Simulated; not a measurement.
Ga2O3 (corundum, R-3c) at seven volumes, PBEsol (plane waves, PAW), shape and atoms relaxed at each. One row is withheld.

```json
[
 {"V (Å³/atom)": "8.836", "P (GPa)": "25.34", "gap on the k-mesh (eV)": "3.72"},
 {"V (Å³/atom)": "9.127", "P (GPa)": "15.50", "gap on the k-mesh (eV)": "3.36"},
 {"V (Å³/atom)": "9.419", "P (GPa)": "?", "gap on the k-mesh (eV)": "?"},
 {"V (Å³/atom)": "9.710", "P (GPa)": "0.00", "gap on the k-mesh (eV)": "2.70"},
 {"V (Å³/atom)": "10.001", "P (GPa)": "-6.05", "gap on the k-mesh (eV)": "2.40"},
 {"V (Å³/atom)": "10.292", "P (GPa)": "-11.18", "gap on the k-mesh (eV)": "2.11"},
 {"V (Å³/atom)": "10.584", "P (GPa)": "-15.53", "gap on the k-mesh (eV)": "1.84"}
]
```

**Question.** Fit the shown pressures and predict the withheld one.

**Answer.** P = (3/2)B₀(x^(7/2) − x^(5/2))[1 + (3/4)(B′ − 4)(x − 1)] with x = (V₀/V)^(2/3). Least squares on the six rows gives V₀ = 9.710 Å³/atom, B₀ = 218 GPa, B′ = 4.42. At V = 9.419, x = 1.0205 and P = 7.09 GPa. The run itself gave 7.13 GPa.

**Question.** Do the same for the gap.

**Answer.** A parabola in y = ln(V/V₀) gives E_g = 2.70 + (-10.4)y + (5)y² eV; at y = -0.0304 that is 3.02 eV. The run gave 3.03 eV.

The cell was relaxed with PBEsol under the symmetry of its start. Spin–orbit coupling is left out wherever it is not named.

Potentials: the earlier of the program's two PAW sets. The files were generated under PBE; for other functionals the program regenerates the frozen cores, and for LDA and PBEsol the local potential too.
